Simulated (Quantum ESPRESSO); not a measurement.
```yaml
crystal:
  lattice:
    - [6.68438, 0.00000, 0.00000]
    - [0.00000, 6.68438, 0.00000]
    - [0.00000, 0.00000, 6.68438]
  atoms:
    - { symbol: Si, position: [0.50000, 0.50000, 0.50000] }
    - { symbol: Si, position: [0.00000, 0.00000, 0.00000] }
    - { symbol: C, position: [0.75000, 0.25000, 0.25000] }
    - { symbol: C, position: [0.25000, 0.25000, 0.75000] }
    - { symbol: C, position: [0.25000, 0.75000, 0.25000] }
    - { symbol: C, position: [0.75000, 0.75000, 0.75000] }
    - { symbol: N, position: [0.14899, 0.85101, 0.14899] }
    - { symbol: N, position: [0.64899, 0.64899, 0.64899] }
    - { symbol: N, position: [0.85101, 0.14899, 0.14899] }
    - { symbol: N, position: [0.35101, 0.35101, 0.64899] }
    - { symbol: N, position: [0.14899, 0.14899, 0.85101] }
    - { symbol: N, position: [0.64899, 0.35101, 0.35101] }
    - { symbol: N, position: [0.85101, 0.85101, 0.85101] }
    - { symbol: N, position: [0.35101, 0.64899, 0.35101] }
```
The cell was made here from a computed Materials Project entry: N7 and its equivalents moved by 0.04 Å along (0.58, -0.58, 0.58), space group kept. The parent is Si(CN2)2 in Pn-3m; whether this form has been observed was not checked. Stability against distortions was not tested.

A lattice sum over point charges, one formal value an element (Si +4, C +4, N -3), with no Sternheimer factor, costs far less than a self-consistent run. Taken along the main axis of each site's self-consistent tensor, it gives:

| site | V along that axis, point charges (a.u.) |
|---|---|
| C (atoms 3, 4, 5, 6) | -1.058 |
| N (atoms 7, 8, 9, 10, 11, 12, …) | 0.864 |

### Question
How do the values of the PAW reconstruction of the field gradient on a scalar-relativistic PBE ground state (a modified build of Quantum ESPRESSO, JTH datasets) compare?

### Answer
```tsv
site	Vzz, PAW (a.u.)	PAW over point charges
C	-0.498	0.5
N	0.322	0.4
```
  Cores are frozen. Against all-electron runs on small test molecules, this scheme's |Vzz| missed by +9 % on C, under 1 % on N.
